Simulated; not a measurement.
Does relaxation matter for the field gradients of BaTiO3 with hydrogen replacing O?

Start: a supercell of BaTiO3 (cubic perovskite type, Pm-3m) built from a measured structure from the Crystallography Open Database (COD), with all atoms left at the host's positions.

Space group I4/mmm (No. 139); a = 8.0120, c = 8.0120 Å.

```
site  Wyckoff  site symmetry       x       y       z
  Ba       8h           m.2m  0.7500  0.2500  0.0000
 Ti5       4e            4mm  0.0000  0.0000  0.7500
 Ti6       4d           -4m2  0.5000  0.0000  0.7500
   H       2a          4/mmm  0.0000  0.0000  0.0000
 O10       4c           mmm.  0.5000  0.0000  0.0000
 O12       2b          4/mmm  0.0000  0.0000  0.5000
 O13      16n            .m.  0.0000  0.2500  0.7500
```

One atom of each set is listed; the run and its k-mesh use a cell of 20 atoms with edges of 6.94, 6.94, 6.94 Å.

Level of theory: DFT, PBE, plane waves and PAW, scalar-relativistic, collinear spin, 420 eV cutoff, Γ-centred 3×3×3 k-points, Fermi–Dirac smearing 0.01 eV. Start moments as typed (μB): 1 on each H, none on the rest.

The largest force at the start is 2.5 eV/Å. Relaxing the ions at fixed cell moves them by 0.094 Å at most (atom 5, Ti) and 0.041 Å rms.

| site | moved (Å) | first shell before | first shell after | V_zz before (10²¹ V/m²) | η before |
| --- | --- | --- | --- | --- | --- |
| Ba | 0.012 | 1 H at 2.83 Å, 11 O at 2.83 Å | 11 O at 2.80–2.86 Å, 1 H at 2.82 Å | 6.12 | 0.02 |
| Ti5 | 0.094 | 1 H at 2.00 Å, 5 O at 2.00 Å | 5 O at 1.91–1.98 Å, 1 H at 2.10 Å | 5.42 | 0.00 |
| Ti6 | 0.000 | 6 O at 2.00 Å | 6 O at 2.00–2.03 Å | -0.39 | 0.00 |
| H | 0.000 | 2 Ti at 2.00 Å, angle 180° | 2 Ti at 2.10 Å, angle 180° | 0.65 | 0.00 |
| O10 | 0.000 | 2 Ti at 2.00 Å, angle 180° | 2 Ti at 2.00 Å, angle 180° | 1.92 | 0.12 |
| O12 | 0.000 | 2 Ti at 2.00 Å, angle 180° | 2 Ti at 1.91 Å, angle 180° | 4.00 | 0.00 |
| O13 | 0.043 | 2 Ti at 2.00 Å, angle 180° | 2 Ti at 1.98–2.03 Å, angle 175° | 2.01 | 0.84 |

Question: How do the gradients change?

Answer: 

```json
{"site": "Ba", "V_zz after": "5.60", "η after": "0.13", "change of V_zz": "-0.52"}
{"site": "Ti5", "V_zz after": "5.00", "η after": "0.00", "change of V_zz": "-0.42"}
{"site": "Ti6", "V_zz after": "-1.50", "η after": "0.00", "change of V_zz": "-1.11"}
{"site": "H", "V_zz after": "0.43", "η after": "0.00", "change of V_zz": "-0.22"}
{"site": "O10", "V_zz after": "1.83", "η after": "0.53", "change of V_zz": "-0.09"}
{"site": "O12", "V_zz after": "2.34", "η after": "0.00", "change of V_zz": "-1.66"}
{"site": "O13", "V_zz after": "2.13", "η after": "0.73", "change of V_zz": "+0.12"}
```

The largest change of V_zz is on O12, from 4.00 to 2.34. Small gradients that grow severalfold: Ti6 (-0.39 to -1.50). In per cent, |V_zz| changes by -8 on Ba, -8 on Ti, -41 to +6 on O (all sites that start above 2). Where |V_zz| stays above 0.1, η moves most on O10, from 0.12 to 0.53.

The defect repeats with the cell of 20 atoms, so it feels its images: sites between two images don't show the values beside a lone defect, and zeros or small values of η there can come from the images' arrangement. O carries a gradient in the pure host already, so the values there aren't the defect's effect alone. This high-symmetry form of BaTiO3 is unstable when cold, to polar off-centring of Ti. The symmetry of the cell holds that distortion back, wholly or in part, and it would change the field gradients, the more the larger the distortion. The defect cell has no gap above 0.1 eV on its mesh, so the values can hang on the smearing and the k-mesh. Without spin–orbit coupling (the program notes it for Ba) the gradients can shift by some per cent, and by up to a factor of two, as the program warns. The run lost most of its start moments on H; a state with other moments may lie lower.
Before: The neighbours have not yet relaxed around the defect (largest force 2.5 eV/Å), so a real crystal will differ.
After: The relaxation keeps the site symmetry 4/mmm of the start, so the impurity can't leave its site, and an angle of 180° at it is imposed, not found; a distortion that would localise the partly filled state isn't explored.

Of two timed runs behind this (inputs of 20 atoms), the shorter needed 48 s of wall time and the longer 2.1 min, on one thread of Arm Neoverse V2. Launch command: `dft run input.yaml --threads 1 --pin off --max-ram 3072MiB --backend cpu --events-out ev --progress --plain --runs-dir out`. The machines were shared with other jobs. The program was a development build.
